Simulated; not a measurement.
# Formation energy of FrI (space group P4/mmm, from a cell of CsI)

Level of theory: DFT, PBEsol, scalar-relativistic, no spin polarisation; plane waves to 600 eV with PAW datasets, 6×6×6 k-mesh, Gaussian smearing of 0.05 eV. The datasets are the program's generated set soft_2.

The cell came from substitution into a structure type; whether the compound takes it is for experiment to say.

Symmetry: P4/mmm, No. 123, tetragonal system. The conventional cell has a = 4.566 Å, b = 4.566 Å, c = 4.592 Å, α = 90.00°, β = 90.00°, γ = 90.00°. Fr (site symmetry 4/mmm) has 8 I at 3.96 Å as nearest neighbours. I (site symmetry 4/mmm) has 8 Fr at 3.96 Å as nearest neighbours. (Neighbours are counted to 15 % beyond the shortest distance.)

The elements were computed in their standard states with the same datasets, cutoff and functional (metals past bismuth relaxed, though not below 94.5 % of their measured volumes, the rest of the way estimated from pressure and bulk modulus). The standard states of At and Fr have never been measured, so computed structures stand in. Absolute energies hang on the potentials; compare differences alone.

Energy of the relaxed cell (2 atoms, smearing extrapolated to zero): -21980.001 eV. Elements, in eV/atom: Fr -14544.703, I -7432.290.

Question: What is the formation energy?

Answer: [-21980.001 − (1 × -14544.703 + 1 × -7432.290)] / 2 = -1.50 eV/atom, or -145 kJ per mole of atoms.

The value is for 0 K, without zero-point energy. Uncorrected semilocal values for oxides, chalcogenides and halides often miss by tenths of an eV an atom. A negative value shows stability against the elements alone, not against other compounds or structures.

Formal charges Fr⁺, I⁻ balance and leave closed shells on every ion, so a band insulator is expected, and the gap is 3.40 eV.

Kohn–Sham gaps of semilocal functionals lie under measured ones, often by a third or more. Spin–orbit coupling, which matters for such heavy elements, is left out.

Wall-clock times with 2 atoms in the input, where recorded: PBEsol fixed-volume relaxation (4 runs), 8.6 to 9.2 s each; PBEsol single point, 17 s. They ran on 4 threads (processor not recorded). This isn't a like-for-like benchmark. The program was a development build.
